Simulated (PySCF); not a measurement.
**What different calculations give for H6Al2O2 (the OH-bridged dimer Al2(μ-OH)2H4; SMILES [OH][AlH2].[OH][AlH2], which leaves out the bridging bonds)**

```json
[
 {"quantity": "highest occupied level", "value": "-8.89 eV", "level": "M06-2X/def2-TZVP, PySCF", "conditions": "[1]"},
 {"quantity": "highest occupied level", "value": "-6.39 eV", "level": "PBE/def2-TZVP, PySCF", "conditions": "[2]"},
 {"quantity": "highest occupied level", "value": "-10.14 eV", "level": "ωB97X/def2-TZVP, PySCF", "conditions": "[2]"},
 {"quantity": "orbital gap", "value": "8.88 eV", "level": "M06-2X/def2-TZVP, PySCF", "conditions": "[1]"},
 {"quantity": "orbital gap", "value": "5.01 eV", "level": "PBE/def2-TZVP, PySCF", "conditions": "[2]"},
 {"quantity": "orbital gap", "value": "11.45 eV", "level": "ωB97X/def2-TZVP, PySCF", "conditions": "[2]"}
]
```

[1] gas phase, geometry TPSSh-D3(BJ)/def2-SVP. [2] gas phase, geometry PBE0-D3(BJ)/def2-SVP.

Both geometries have D2h symmetry and are not minima of the energy. Levels differ between rows, so values are not all on one footing.
